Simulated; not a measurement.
Input:

NaF:
```cif
data_F4Na4
_chemical_formula_sum 'Na4 F4'
_space_group_name_H-M_alt 'Fm-3m'
_space_group_IT_number 225
_space_group_name_Hall '-F 4 2 3'
_cell_length_a 4.70092
_cell_length_b 4.70092
_cell_length_c 4.70092
_cell_angle_alpha 90.000
_cell_angle_beta 90.000
_cell_angle_gamma 90.000
loop_
_atom_site_label
_atom_site_type_symbol
_atom_site_symmetry_multiplicity
_atom_site_Wyckoff_symbol
_atom_site_fract_x
_atom_site_fract_y
_atom_site_fract_z
_atom_site_occupancy
Na1 Na 4 a 0.00000 0.00000 0.00000 1
F1 F 4 b 0.50000 0.50000 0.50000 1
```
(The calculation used a cell of 2 atoms; values per cell refer to that cell.)

This is the PBE-relaxed structure.

Question: All from DFT-PBE with PAW potentials, unless another level is named. Predict the Born charges (a third of the trace).

Answer: Na +1.02, F -1.02 e.

Question: What about the static dielectric constant ε0 (ions relaxed, cell fixed)?

Answer: 5.63.

The PBE relaxation kept the symmetry of its start; phonons on a q-mesh show no instability.

Potentials: the later of the program's two PAW sets.
